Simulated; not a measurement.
Crystals of one structure type (Cu3Au type) and one family of elements, relaxed and computed with LDA in a plane-wave PAW code.

| crystal | V (Å³/atom) | highest Γ mode, no LO–TO term (cm⁻¹) |
|---|---|---|
| ScAl3 | 16.38 | 342 |
| YAl3 | 18.30 | 302 |
| Sc3Al | 20.07 | 254 |
| La3Ga | 27.24 | 104 |
| La3In | 29.46 | ? |

### Question
Fit a straight line to ln ω against ln V and predict the withheld value.

### Answer
Least squares on the 4 shown rows: ln ω = -2.43 × ln V + (12.726), with a scatter of 8.1 %. For La3In this gives 90. The run itself gave 108, a miss of 16.7 % of that, about twice the scatter. La3In lies beyond the fitted volumes, and a line through four rows fixes such an extrapolation only loosely, so the miss alone doesn't show that this crystal is unusual.

Standing as an ambient phase not checked: YAl3, Cu3Au type; Sc3Al, Cu3Au type; La3Ga, Cu3Au type; La3In, Cu3Au type. All cells were relaxed under the symmetry of their starts (and spin orders); stability against distortions was not tested throughout. Rows with no word on spin ran without spin polarisation. Scalar-relativistic: spin–orbit coupling is off unless named, which matters more the heavier the elements.

Potentials: the later of the program's two PAW sets.
